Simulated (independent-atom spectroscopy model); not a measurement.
## Nb₃TeI₇: ion backscattering

Material: Nb₃TeI₇, density 5.756 g/cm³ (from a DFT-relaxed cell). Simulated ion backscattering from a thin film (Rutherford cross sections with L'Ecuyer screening, mean atomic weights, no energy loss or resonances); ideal resolution, and atoms about as light as the ion give no peak.

Input settings:

```yaml
task: "rbs"
elements: ["Nb", "Te", "I"]
counts: [3, 1, 7]
density: 5.756   # g/cm^3
ion: "He"
ion_energy: 2.0   # MeV
scattering_angle: 120   # deg
```

Conditions: 2 MeV ⁴He ions, scattering angle 120°.

```
energy (keV)  assignment  relative intensity  kinematic factor  cross section (b/sr)
        1757          Nb                25.7            0.8787                  3.84
        1819           I               100.0            0.9097                  6.40
        1820          Te                13.8            0.9102                  6.16
```

**Question.** How do the shares of the listed intensity compare with the atomic fractions?

**Answer.** I: 71.7 % of the intensity, 63.6 % of the atoms; Nb: 18.4 % of the intensity, 27.3 % of the atoms; Te: 9.9 % of the intensity, 9.1 % of the atoms. The Rutherford cross section grows roughly as Z².
